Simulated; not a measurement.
SnO2 in space group P4_2/nmc (No. 137; Sn on 2a, O on 4d) at seven volumes, PBE (plane waves, PAW), shape and atoms relaxed at each. One row is withheld.

| V (Å³/atom) | P (GPa) | gap on the k-mesh (eV) |
|---|---|---|
| 10.830 | 15.95 | 1.27 |
| 11.187 | 9.52 | 1.07 |
| 11.544 | ? | ? |
| 11.901 | 0.00 | 0.79 |
| 12.258 | -3.38 | 0.66 |
| 12.615 | -6.00 | 0.55 |
| 12.972 | -7.95 | 0.47 |

Fit the shown pressures and predict the withheld one.

P = (3/2)B₀(x^(7/2) − x^(5/2))[1 + (3/4)(B′ − 4)(x − 1)] with x = (V₀/V)^(2/3). Least squares on the six rows gives V₀ = 11.901 Å³/atom, B₀ = 124 GPa, B′ = 6.68. At V = 11.544, x = 1.0205 and P = 4.18 GPa. The run itself gave 4.26 GPa.

Do the same for the gap.

A parabola in y = ln(V/V₀) gives E_g = 0.78 + (-4.3)y + (8)y² eV; at y = -0.0305 that is 0.92 eV. The run gave 0.91 eV.

The cell is a constructed one: a structure type filled with these elements; neither database checked (COD, Materials Project) lists it. It is not the phase usual at ambient conditions (space group No. 136). Symmetry was held in the PBE relaxation; its stability against distortions is not shown here. Spin–orbit coupling is left out wherever it is not named.

Potentials: the later of the program's two PAW sets.
